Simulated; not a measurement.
AlNi (CsCl type, space group No. 221) at seven volumes, plane-wave PAW r²SCAN, shape and atoms relaxed at each. One row is withheld.

| V (Å³/atom) | P (GPa) |
|---|---|
| 10.681 | 20.37 |
| 11.033 | 12.46 |
| 11.385 | ? |
| 11.738 | 0.00 |
| 12.090 | -4.89 |
| 12.442 | -9.07 |
| 12.794 | -12.63 |

**Question.** Fit the shown pressures and predict the withheld one.

**Answer.** P = (3/2)B₀(x^(7/2) − x^(5/2))[1 + (3/4)(B′ − 4)(x − 1)] with x = (V₀/V)^(2/3). Least squares on the six rows gives V₀ = 11.738 Å³/atom, B₀ = 176 GPa, B′ = 4.29. At V = 11.385, x = 1.0206 and P = 5.74 GPa. The run itself gave 5.73 GPa.

Space group Pm-3m (CsCl type). The cell was relaxed with r²SCAN under the symmetry of its start. The run is not spin-polarised.

Potentials: the later of the program's two PAW sets.
